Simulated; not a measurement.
**HfNb: what symmetry allows forces and stress to be**

```
Hf Nb
1.0
     1.72474   -2.42886    0.00000
     1.72474    2.42886    0.00000
     0.00000    0.00000    4.80259
Hf Nb
1 1
Direct
  0.92280 0.07720 0.00000
  0.50000 0.50000 0.50000
```

Theory: DFT PBEsol, scalar-relativistic, plane waves, PAW.

Plane waves to 420 eV, a k mesh through Γ of 14×14×8 on the computed 2-atom cell and Gaussian smearing (0.10 eV); no spin polarisation.

This distorted cell has space group Amm2, with 4 operations.

Problem. Without a calculation: in which directions can each atom feel a force?

Solution. A force must be left unchanged by every operation that keeps its atom in place, so it lies in the space that those operations leave fixed. Atoms that the group maps onto each other feel forces of one size.
```
atom site symmetry operations at the site equivalent to atom allowed force (Cartesian)
 Hf1            mm2                       4                   1   along (0.00, 1.00, 0.00)
 Nb2            mm2                       4                   2   along (0.00, 1.00, 0.00)
```

That leaves 2 independent force components of 6, tied by 1 condition that the forces sum to zero, so 1 remains. A relaxation in this cell that keeps the symmetry moves the atoms in these directions alone.

Problem. And the stress tensor?

Solution. It must be invariant under the point group, which leaves 3 independent components: yz, xz, xy vanish.

Problem. Do the computed values obey this?

Solution. Yes. Forces (eV/Å):
```
Hf1  0.000 -0.128  0.000
Nb2  0.000  0.128  0.000
```

Stress (GPa, compression positive, xx yy zz yz xz xy): -4.85 -3.41 -6.47 0.00 0.00 0.00. The program imposes the same operations on density, forces and stress, so this confirms the analysis and is no independent test of the calculation.

Spin–orbit coupling is left out, which can shift energies with elements as heavy as these.

The PBEsol single point behind this (2 atoms in its input) took 27 s of wall time on one thread (processor not recorded). The program was a development build.
